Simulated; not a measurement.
ZrGe2 (P6/mmm), relaxed with PBE (plane waves, PAW): a = 4.3838 Å, b = 4.3838 Å, c = 3.4876 Å, α = 90.00°, β = 90.00°, γ = 120.00°.

```
Quantity              Result
--------------------  ------
ΔH_f (eV/atom)         -0.12
B₀ by P(V) fit (GPa)    89.3
```

Q: The same phase is relaxed and computed with PBEsol in the same code. What are the cell and these values now?

A: a = b = 4.3227 Å, c = 3.4340 Å, α = β = 90.00°, γ = 120.00°.

* **ΔH_f (eV/atom)**: -0.19
* **B₀ by P(V) fit (GPa)**: 100

Constructed cells (a structure type filled with these elements, in neither database checked): ZrGe2, P6/mmm (Zr on 1a, Ge on 2d). All cells were relaxed under the symmetry of their starts (and spin orders); stability against distortions was not tested throughout. Named crystals with no word on spin ran without spin polarisation. Spin–orbit coupling is left out wherever it is not named.

Potentials: the earlier of the program's two PAW sets. The files were generated under PBE; for other functionals the program regenerates the frozen cores, and for LDA and PBEsol the local potential too.

The program is a plane-wave DFT code.

Formation energies count from the lowest solids of the elements computed at the same level, not from gases.
